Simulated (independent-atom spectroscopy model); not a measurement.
**X-ray reflectivity of Fe / Si**

Model calculation of the specular X-ray reflectivity by Parratt recursion with Névot-Croce roughness and Henke factors; no beam divergence or background; θ is the grazing angle of incidence, not 2θ. Photon energy 17479.3 eV; layers from the top.

```
layer  density (g/cm³)  thickness (nm)  roughness of its top (nm)
   Fe             6.75            9.17                       0.92
   Si             2.33       substrate                       0.94
```

```
θ (°)  log₁₀ R
  0.1    -0.02
 0.15    -0.20
  0.2    -0.71
 0.25    -1.90
  0.3    -2.64
 0.35    -2.37
  0.4    -2.78
 0.45    -3.82
  0.5    -4.18
 0.55    -3.89
  0.6    -4.21
 0.65    -5.06
  0.7    -5.91
 0.75    -5.48
  0.8    -5.70
 0.85    -6.38
  0.9    -7.59
 0.95    -7.28
    1    -7.38
 1.05    -7.95
```

The reflectivity stays below one half from 0.2° on. Away from its ends the grid shows 4 minima deeper than 0.02 in log₁₀ R, and log₁₀ R is -7.9 at 1.05°.
